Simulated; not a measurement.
Ru (bcc (W type), space group No. 229) at seven volumes, PBEsol in a plane-wave PAW code, scaled uniformly. One row is withheld.

| V (Å³/atom) | P (GPa) |
|---|---|
| 12.512 | 36.95 |
| 12.925 | 22.45 |
| 13.337 | 10.26 |
| 13.750 | 0.00 |
| 14.162 | -8.62 |
| 14.575 | ? |
| 14.987 | -21.92 |

### Question
Fit the shown pressures and predict the withheld one.

### Answer
P = (3/2)B₀(x^(7/2) − x^(5/2))[1 + (3/4)(B′ − 4)(x − 1)] with x = (V₀/V)^(2/3). Least squares on the six rows gives V₀ = 13.750 Å³/atom, B₀ = 313 GPa, B′ = 4.77. At V = 14.575, x = 0.9619 and P = -15.88 GPa. The run itself gave -15.86 GPa.

Space group Im-3m (bcc (W type)). The start of the workflow was typed in or built on a structure type; neither database checked (COD, Materials Project) lists it. It is not the phase usual at ambient conditions (space group No. 194). Symmetry was held in the PBEsol relaxation. At this level the phase is mechanically unstable. No spin polarisation was allowed.

Potentials: the earlier of the program's two PAW sets. The files were generated under PBE; for other functionals the program regenerates the frozen cores, and for LDA and PBEsol the local potential too.
